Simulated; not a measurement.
## Ti2F2N as a free-standing sheet: computed properties

Ti$_{2}$F$_{2}$N:
```
CELL_PARAMETERS angstrom
      3.03739     0.00000     0.00000
     -1.51869     2.63046     0.00000
      0.00000     0.00000    35.00000
ATOMIC_POSITIONS crystal
  F  0.33333 0.66667 0.43449
  Ti 0.66667 0.33333 0.46963
  N  0.00000 0.00000 0.50000
  Ti 0.33333 0.66667 0.53037
  F  0.66667 0.33333 0.56551
```
The layer is periodic in x and y and isolated along z.

Method: r²SCAN+D4 in a plane-wave PAW code. Lattice and atoms are relaxed at this level; other levels are named.

### Structure

| Item | Value |
|---|---|
| In-plane lattice | a = 3.037 Å |
| Distance between the outermost nuclei | 4.59 Å |

### Electronic structure

| Property | Value |
|---|---|
| Electronic character | metallic |
| Work function | 4.28 eV |

### Charges

| Item | Result |
|---|---|
| Bader charges | F -0.79, Ti +1.75, N -1.92 e |

Space group P-3m1 (M2XT2 MXene (fcc sites)-type). The layer was typed in or built on a layer type; whether it exists free-standing was not checked. The r²SCAN+D4 relaxation kept the symmetry of its start; its stability against distortions is not shown here. The workflow began spin-polarised and lost its moments. The compound may be a true metal, but semilocal functionals without U, or a wrong spin order, can also close a gap.

Potentials: the later of the program's two PAW sets.
